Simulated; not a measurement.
**How far is this Sb2O5 from the hull?**

Level of theory: DFT PBE, scalar-relativistic, plane waves, PAW. All cells share a 420 eV cutoff and Γ-centred k meshes spaced at most about 0.3 Å⁻¹ (about 0.25 or finer for metals, 2π included). No spin polarisation.

Energies over the elements count from the elements' standard structures at the same level (O₂ as a molecule), with no fitted energy shifts.

These are static total energies at zero pressure. These runs have no spin–orbit coupling, which can matter for Sb.

The competitors are the elements and 4 reference phases of this chemical system (from databases or known types: Sb2O3, Sb2O5, SbO, SbO2), relaxed at the same level; some compounds that the Crystallography Open Database lists (SbO3) aren't among them, so the margin is a lower bound.

The candidate was reached from: 5-connected net, bridging atoms on its edges.

```
Sb O
1.0
     6.66442    0.00000    0.00000
    -3.33221    5.77156    0.00000
     0.00000    0.00000    3.86605
Sb O
2 5
Direct
  0.33333 0.66667 0.50000
  0.66667 0.33333 0.50000
  0.33333 0.66667 0.00000
  0.00000 0.50000 0.50000
  0.50000 0.50000 0.50000
  0.50000 0.00000 0.50000
  0.66667 0.33333 0.00000
```

**Question.** Is it stable, and against what?

**Answer.** Not the lowest form: another structure of the same formula lies lower. Its formation energy is -0.931 eV/atom. The lowest competing phase at this composition is this:

| phase | space group | source | share of atoms | ΔE_f (eV/atom) |
| --- | --- | --- | --- | --- |
| Sb2O5 | C2/c (No. 15) | COD | 1.0000 | -1.186 |

The candidate lies 0.25 eV/atom above this phase (0.26 eV/atom from unrounded values). Its margin to the true hull is at least that. The candidate matches no cell in the subsets of the Crystallography Open Database and the Materials Project at hand. A phase this far over the hull is unlikely to be made. Checks: imaginary modes on a 1×1×2 q mesh (to 191i cm⁻¹). So it is a saddle point, neither stable nor metastable. Shaken at random and relaxed again it fell by 59 meV/atom, so it probably isn't a firm minimum.
